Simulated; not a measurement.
Crystals of one structure type (rock salt) and one family of elements, relaxed and computed with DFT-PBE with PAW potentials.

| crystal | V (Å³/atom) | B₀ by P(V) fit (GPa) |
|---|---|---|
| LuN | 13.50 | 170 |
| YP | 22.79 | ? |
| LaAs | 29.71 | 64.9 |
| LaBi | 36.94 | 47.2 |

### Question
Fit a straight line to ln B₀ against ln V and predict the withheld value.

### Answer
Least squares on the 3 shown rows: ln B₀ = -1.26 × ln V + (8.421), with a scatter of 2 %. For YP this gives 88.4. The run itself gave 85.3, slightly below the line. Three points with two fitted parameters leave the scatter poorly known, so this small miss doesn't show that YP departs from the trend.

Standing as an ambient phase not checked: LuN, rock salt; YP, rock salt; LaAs, rock salt; LaBi, rock salt. All cells were relaxed under the symmetry of their starts (and spin orders); stability against distortions was not tested throughout. Rows with no word on spin ran without spin polarisation. Scalar-relativistic: spin–orbit coupling is off unless named, which matters more the heavier the elements.

Potentials: the later of the program's two PAW sets.
